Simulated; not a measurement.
## Property card for CaTiO$_{3}$

CaTiO$_{3}$:
```
CELL_PARAMETERS angstrom
      2.73223     1.57745     4.43353
     -2.73223     1.57745     4.43353
      0.00000    -3.15491     4.43353
ATOMIC_POSITIONS crystal
  Ca 0.25000 0.25000 0.25000
  Ca 0.75000 0.75000 0.75000
  Ti 0.00000 0.00000 0.00000
  Ti 0.50000 0.50000 0.50000
  O  0.82009 0.67991 0.25000
  O  0.25000 0.82009 0.67991
  O  0.67991 0.25000 0.82009
  O  0.17991 0.32009 0.75000
  O  0.75000 0.17991 0.32009
  O  0.32009 0.75000 0.17991
```

Space group R-3c (No. 167); conventional cell a = b = 5.464 Å, c = 13.301 Å, α = β = 90.00°, γ = 120.00°.

Method: PBE (plane waves, PAW). The cell and atoms are relaxed at this level. Other levels are named where they apply.

### Cell and energy

```yaml
volume_per_atom: 11.47 Å³
density: 3.94 g/cm³
Formation energy from the elements (no fitted shifts): -3.11 eV/atom
```

### Electronic structure

```yaml
band_gap: 2.34 eV (direct)
valence_band_maximum: at Γ
conduction_band_minimum: at Γ
Electron effective mass, band 1 of 2 at the edge: 1.1 along x, 0.61 along z (mₑ)
Electron effective mass, band 2 of 2 at the edge: 0.69 along x, 0.61 along z (mₑ)
hole_effective_mass: 0.42, 0.97, 0.97 mₑ (principal values)
```

### Magnetism

```yaml
magnetic_order: non-magnetic (starting moments vanished)
```

### Mechanics

```yaml
Bulk modulus (Birch–Murnaghan fit): 173 GPa
Pressure derivative B′: 4.2
```

The start of the workflow was typed in or built on a structure type; neither database checked (COD, Materials Project) lists it. COD files the formula under space group No. 11, 62, 65, 140, 221. Whether it is the stable phase at ambient conditions was not checked. The PBE relaxation kept the symmetry of its start; whether a distortion lowers the energy is not shown. The workflow began spin-polarised and lost its moments. The references are the lowest solids computed at this level, not always the standard phases (solids in place of the gases).

Potentials: the earlier of the program's two PAW sets.
